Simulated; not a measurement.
The relaxed structure here is a generated cell of AlAs: the first start was made by a random draw of sites in a space group, and the end was not matched to a known phase here, so it may be hypothetical. Known forms of AlAs include space group No. 216.

The end point of a relaxation of AlAs. The numbers are results of PBEsol (plane waves to 420 eV, PAW, scalar-relativistic), not measurements.

```xyz
8
Lattice="5.0516 0.0000 0.0000 0.0000 5.1966 0.0000 0.0000 0.0000 5.5031" Properties=species:S:1:pos:R:3 pbc="T T T"
Al     2.5258     2.5983     4.4208
Al     2.5258     2.5983     1.5830
Al     0.0000     0.0000     3.4235
Al     0.0000     2.5983     0.2191
As     2.5258     0.0000     1.4299
As     0.0000     2.5983     3.0274
As     2.5258     0.0000     3.9909
As     0.0000     0.0000     0.7094
```

Task: Determine the symmetry and give the standard cell with its independent sites.

Result: Space group Pmm2 (No. 25); a = 5.0516 Å, b = 5.1966 Å, c = 5.5031 Å, α = 90.00°, β = 90.00°, γ = 90.00°

| atom | site | symmetry | x | y | z |
|---|---|---|---|---|---|
| Al | 1d | mm2 | 0.5000 | 0.5000 | 0.8033 |
| Al | 1d | mm2 | 0.5000 | 0.5000 | 0.2876 |
| Al | 1a | mm2 | 0.0000 | 0.0000 | 0.6221 |
| Al | 1b | mm2 | 0.0000 | 0.5000 | 0.0398 |
| As | 1c | mm2 | 0.5000 | 0.0000 | 0.2598 |
| As | 1b | mm2 | 0.0000 | 0.5000 | 0.5501 |
| As | 1c | mm2 | 0.5000 | 0.0000 | 0.7252 |
| As | 1a | mm2 | 0.0000 | 0.0000 | 0.1289 |

Task: Give the shortest distances between elements (the closest pairs, up to four, under 3.6 Å).

Result: As–As 2.56 Å; Al–As 2.59 Å; Al–Al 2.67 Å.

| Quantity | Value |
|---|---|
| Volume per atom | 18.06 Å³ |
| Density | 4.69 g/cm³ |
| Band gap | no gap (metallic) |
| Density of states at the Fermi level | about 0.36 states/eV/atom (0.05 eV Fermi–Dirac broadening, 9×9×9 k-mesh) |

No spin polarisation in the result.

It was reached from a disturbed copy of a Pm (No. 6) cell, against which it lies -0.27 eV/atom.
